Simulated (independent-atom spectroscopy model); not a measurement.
## TbTl: photoelectron survey

Material: TbTl, density 11.349 g/cm³ (from a cell in the Crystallography Open Database). Simulated survey. Each area is atoms × Dirac-Hartree-Slater cross section × dipole angular factor (unpolarised light) × TPP-2M mean free path, with flat transmission and tabulated elemental binding energies, so there are no chemical shifts. The TPP-2M gap parameter is set to 0, which shortens the paths if the solid is an insulator. At this photon energy non-dipole terms are ignored and TPP-2M is extrapolated. Listed are full shells bound by more than 14 eV, with kinetic energy above 150 eV and area above 1 % of the strongest (a doublet is listed only if both partners pass the cuts on binding and kinetic energy, and then whole if its stronger partner passes 1 %); Auger lines and the 2s levels of N, O and F are left out, and shallow levels are bands in real solids.

Input settings:

```yaml
task: "xps"
elements: ["Tb", "Tl"]
counts: [1, 1]
density: 11.349   # g/cm^3
photon_energy: 9251.7   # eV
source_analyser_angle: 45   # deg
valence_electrons: 12
tpp_gap_parameter: 0.0   # eV
```

Conditions: photon energy 9251.7 eV, 45° between source and analyser.

Peaks as binding energy (eV) (assignment, relative intensity): 22.6 (Tb 5p3/2, 1.7), 28.7 (Tb 5p1/2, 1.1), 45.6 (Tb 5s, 1.3), 73.5 (Tl 5p3/2, 5.2), 94.6 (Tl 5p1/2, 3.3), 117.8 (Tl 4f7/2, 2.4), 122.2 (Tl 4f5/2, 2.0), 136.0 (Tl 5s, 3.1), 150.5 (Tb 4d, 9.8), 284.1 (Tb 4p3/2, 12.5), 322.4 (Tb 4p1/2, 7.6), 385.0 (Tl 4d5/2, 20.5), 396.0 (Tb 4s, 7.6), 405.7 (Tl 4d3/2, 15.5), 609.5 (Tl 4p3/2, 27.5), 720.5 (Tl 4p1/2, 16.3), 846.2 (Tl 4s, 13.2), 1241.1 (Tb 3d5/2, 26.0), 1276.9 (Tb 3d3/2, 19.2), 1611.0 (Tb 3p3/2, 51.0), 1768.0 (Tb 3p1/2, 30.0), 1968.0 (Tb 3s, 26.4), 2389.0 (Tl 3d5/2, 80.8), 2485.0 (Tl 3d3/2, 60.3), 2957.0 (Tl 3p3/2, 90.3), 3416.0 (Tl 3p1/2, 49.0), 3704.0 (Tl 3s, 33.5), 7514.0 (Tb 2p3/2, 100.0), 8252.0 (Tb 2p1/2, 40.1), 8708.0 (Tb 2s, 14.2).
